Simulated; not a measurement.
An input:

Input:
```yaml
crystal:
  lattice:
    - [4.830964558, 0.0, 0.0]
    - [0.0, 4.830964558, 0.0]
    - [0.0, 0.0, 3.2101555547]
  atoms:
    - { symbol: Hf, position: [0.0, 0.0, 0.0] }
    - { symbol: Hf, position: [0.5, 0.5, 0.5] }
    - { symbol: O, position: [0.1949623039, 0.8050376961, 0.5] }
    - { symbol: O, position: [0.8050376961, 0.1949623039, 0.5] }
    - { symbol: O, position: [0.6949623039, 0.6949623039, 0.0] }
    - { symbol: O, position: [0.3050376961, 0.3050376961, 0.0] }
kpoints:
  mp_grid: { grid: [6, 6, 9] }
  band_path:
    path:
      - [[0.0, 0.0, 0.0], [0.0, 0.5, 0.0], [0.5, 0.5, 0.0], [0.0, 0.0, 0.0], [0.0, 0.0, 0.5], [0.0, 0.5, 0.5], [0.5, 0.5, 0.5], [0.0, 0.0, 0.5]]  # Γ-X-M-Γ-Z-R-A-Z
      - [[0.0, 0.5, 0.0], [0.0, 0.5, 0.5]]  # X-R
      - [[0.5, 0.5, 0.0], [0.5, 0.5, 0.5]]  # M-A
      - [VBM, CBM]
    npoints: 12
basis: { xc_grid: 2 }
hamiltonian:
  xc: pbesol
  pseudopotentials: { paw: { folder: ./paw }, kind: paw }
scf:
  n_extra_bands: 12
  convergence: { dr2_threshold: 0.0000000001 }
  occupations: { method: fixed }
checkpoint: { write: static.run }
output:
  forces: true
  stress: true
  eigenvalues: true
  cutoff_correction: 700 eV
  dos:
    e_range: [-15.0, 12.0]
    de: 0.05
    nscf_kmesh: { grid: [9, 9, 13] }
    projected: { site_lists: { cell: [Hf, O] } }
```

Question: How many symmetry operations and irreducible k-points will the run report?

Answer: 16 operations, 50 of 324 k-points.

Question: With a cutoff of 420 eV, how many plane waves at Γ?

Answer: 1455.

It took very roughly 30 core-seconds on shared server cores.

Space group P4_2/mnm (rutile). The first step of the workflow began from a Materials Project structure, measured or hypothetical; the Crystallography Open Database copy checked does not list it. It is not the phase usual at ambient conditions (space group No. 14). The PBEsol relaxation kept the symmetry of its start; its stability against distortions is not shown here. No spin polarisation was allowed. Scalar-relativistic: spin–orbit coupling is off unless named, which matters more the heavier the elements.

Potentials: the earlier of the program's two PAW sets. The files were generated under PBE; for other functionals the program regenerates the frozen cores, and for LDA and PBEsol the local potential too.

The program is a plane-wave DFT code.
